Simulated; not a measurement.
Clean, relaxed (001) surface of Ti2C, space group R-3m (No. 166) (top face towards +c; atoms held fixed, by place in the list: 1, 2, 3):

```yaml
crystal:
  lattice:
    - [3.08351, 0.00000, 0.00000]
    - [-1.54176, 2.67040, 0.00000]
    - [0.00000, 0.00000, 24.10510]
  atoms:
    - { symbol: Ti, position: [0.33333, 0.66667, 0.35262] }
    - { symbol: C, position: [0.00000, 0.00000, 0.39987] }
    - { symbol: Ti, position: [0.66667, 0.33333, 0.44712] }
    - { symbol: Ti, position: [0.00000, 0.00000, 0.55151] }
    - { symbol: C, position: [0.66667, 0.33333, 0.60030] }
    - { symbol: Ti, position: [0.33333, 0.66667, 0.64551] }
```

The calculation used DFT PBE, scalar-relativistic, plane waves, PAW. Settings: cutoff 420 eV, Γ-centred mesh 12×12×1 on the computed 6-atom cell, Gaussian smearing of 0.10 eV; no spin polarisation. The cell repeats along c with a dipole correction in the vacuum.

O (atom) is adsorbed on the top face, one adsorbate per 8.2 Å², and relaxed from 3 starting sites (fractions of a and b). The adsorption energy is E(slab + adsorbate) − E(slab) − E(free adsorbate, spin-polarised where open-shell). Heights count from the highest slab atom after relaxation. Δφ is the top face's. Δp counts per cell along +c. Bonded neighbours lie within 1.25 times the sum of covalent radii (1.35 for H) and, on that scale, within 12 % of the closest. With the adsorbate the cell is lengthened along c to keep the vacuum.

```
                            start ends at E_ads (eV) height (Å) shortest contact  Δφ (eV)  Δp (e·Å)
         top (Ti) at (0.33, 0.67) (0.33, 0.67), 1 bonded neighbour (Ti)       -5.33        1.62       O–Ti 1.62 Å    +4.85    -0.219
hollow (Ti-Ti-Ti) at (0.00, 0.00) (0.00, 0.00), 3 bonded neighbours (Ti)       -7.94        0.88       O–Ti 1.99 Å    +1.08    -0.048
   bridge (Ti-Ti) at (0.83, 0.67) (0.99, 0.98), 3 bonded neighbours (Ti)       -7.95        0.89       O–Ti 1.96 Å    +1.14    -0.050
```

Among the sites tried, the lowest end comes from the bridge (Ti-Ti) at (0.83, 0.67) start; the hollow (Ti-Ti-Ti) at (0.00, 0.00) start ended within 0.02 eV of it, though not always at the same place; other sites may lie lower.

Each end is the local minimum or symmetric point that its start leads to. The slab is only 7.1 Å thick, so the energies aren't converged with thickness.

Spin polarisation was left out, and a magnetic state may lie lower.

Wall-clock times, where recorded: PBE cell relaxation (3 atoms), 68 s; PBE relaxation (4 runs, 6 to 7 atoms), 26 s to 8.1 min each; PBE single point, 5.6 min. They ran on one thread of Intel Xeon 6975P-C (Granite Rapids) or Intel Xeon at 2.7 GHz (where recorded). Launch command of the longest: `dft run input.yaml --threads 1 --pin off --max-ram 2560MiB --backend cpu --events-out ev --progress --plain --runs-dir out`. Each time covers all that its run computed. Some hosts were shared, and the program was a development build.
